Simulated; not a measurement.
Consider the following.

TiPbO3:
```
TiPbO3
1.0
    3.96647     0.00000     0.00000
    0.00000     3.96647     0.00000
    0.00000     0.00000     3.96647
Pb Ti O
1 1 3
Cartesian
  0.00000   0.00000   0.00000
  1.98323   1.98323   1.98323
  0.00000   1.98323   1.98323
  1.98323   0.00000   1.98323
  1.98323   1.98323   0.00000
```

This is the PBE-relaxed structure.

Problem. All from PBE in a plane-wave PAW code, unless another level is named. Estimate the Hill bulk and shear moduli.

Solution. 173 and 90.9 GPa.

Problem. And the highest zone-centre frequency (without LO–TO term)?

Solution. 460 cm^-1.

Problem. And the elastic constants (relaxed ions, GPa)?

Solution. C11 = 282, C12 = 119, C44 = 97.7.

Space group Pm-3m (cubic perovskite). This is a known high-temperature phase of the composition, computed here at zero pressure and temperature. The cell was relaxed with PBE under the symmetry of its start. At this level the phase is dynamically unstable (imaginary phonons). No spin polarisation was allowed. Spin–orbit coupling is left out wherever it is not named.

Potentials: the later of the program's two PAW sets.
